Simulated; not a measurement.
NaAgBr2, ordered on the rocksalt lattice (R-3m) with 4 atoms a cell, relaxed with r2SCAN, was run in a plane-wave code under altered settings. All numbers are computed, without spin polarisation but where a row says otherwise.

```yaml
crystal:
  lattice:
    - [2.08836, 1.20572, 6.68969]
    - [-2.08836, 1.20572, 6.68969]
    - [0.00000, -2.41143, 6.68969]
  atoms:
    - { symbol: Na, position: [0.00000, 0.00000, 0.00000] }
    - { symbol: Ag, position: [0.50000, 0.50000, 0.50000] }
    - { symbol: Br, position: [0.24752, 0.24752, 0.24752] }
    - { symbol: Br, position: [0.75248, 0.75248, 0.75248] }
```

The base run's other keys:
```yaml
kpoints:
  mp_grid: { grid: [4, 4, 4] }
hamiltonian:
  xc: hse06
scf:
  occupations: { method: fixed }
  n_extra_bands: 5
```

It takes 12 iterations with 1961 plane waves at 420 eV and 13 k points, and leaves a mean stress of +0.71 GPa. The gap over this mesh is 3.524 eV. It ran on 4 threads of Arm Neoverse N1 (shared host).

Outcomes, with energy and stress as changes against the base:
```csv
setting,outcome,ΔF (meV/atom),Δ mean stress (GPa),gap on the mesh (eV),iterations,wall time
hamiltonian.xc: hf,converged,–,+4.6,10.807,27,51 s
"PBE hybrid, exx coeff 0.05, unscreened",converged,–,+0.3,2.560,11,32 s
scf.eigensolver.kind: dense,cut off,–,–,–,4,2.5 min
```
A dash marks a value that wasn't obtained or can't be compared. «Cut off» means the job's short time limit, which needn't be the setting's fault. Stress is positive in compression. The base took 34 s.

- hamiltonian.xc: hf. The mean stress moves by +4.6 GPa and the gap on the mesh by +7.283 eV (to 10.807). It's another functional on the same cell, so totals aren't comparable.
- PBE hybrid, exx coeff 0.05, unscreened. That is 5 % exact exchange, at all ranges, against HSE06's 25 % screened at 0.208 1/Å. The mean stress moves by +0.3 GPa and the gap on the mesh by -0.963 eV (to 2.560). Totals of different functionals aren't comparable.
- scf.eigensolver.kind: dense. It was cut off at its time limit, after 4 iterations (the base needs 12). Error: SIGTERM received: cancelled by the caller after 2 completed SCF iterations

The runs are scalar-relativistic, without spin-orbit coupling.

The program warns that its thresholds are loose for a hybrid's stress.
